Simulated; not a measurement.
Data:

LiGaO$_{2}$:
Space group R-3m, hexagonal axes (No. 166); a = 2.946 Å, b = 2.946 Å, c = 14.624 Å, α = 90.00°, β = 90.00°, γ = 120.00°

| atom | site | symmetry | x | y | z |
|---|---|---|---|---|---|
| Ga | 3a | -3m | 0.0000 | 0.0000 | 0.0000 |
| Li | 3b | -3m | 0.0000 | 0.0000 | 0.5000 |
| O | 6c | 3m | 0.0000 | 0.0000 | 0.2583 |
(The calculation used a cell of 4 atoms; values per cell refer to that cell.)

This is the PBE-relaxed structure.

Task: All from the unnamed program at the PBE level (PAW), unless another level is named. Estimate the band gap.

Result: 3.77 eV (indirect).

Task: Predict the formation energy from the elements (no fitted shifts).

Result: -1.93 eV/atom.

Task: Predict the smallest direct gap on the standard path.

Result: 3.96 eV.

Task: Next, the conduction-band minimum?

Result: at Γ.

A made-up cell: these elements were put on the sites of a structure type; the Crystallography Open Database copy checked does not list it. COD files the formula under space group No. 33, so this cell is another polymorph or a model. Whether it is the stable phase at ambient conditions was not checked. Symmetry was held in the PBE relaxation; whether a distortion lowers the energy is not shown. The references are the lowest solids computed at this level, not always the standard phases (solids in place of the gases). Scalar-relativistic: spin–orbit coupling is off unless named, which matters more the heavier the elements.

Potentials: the later of the program's two PAW sets.
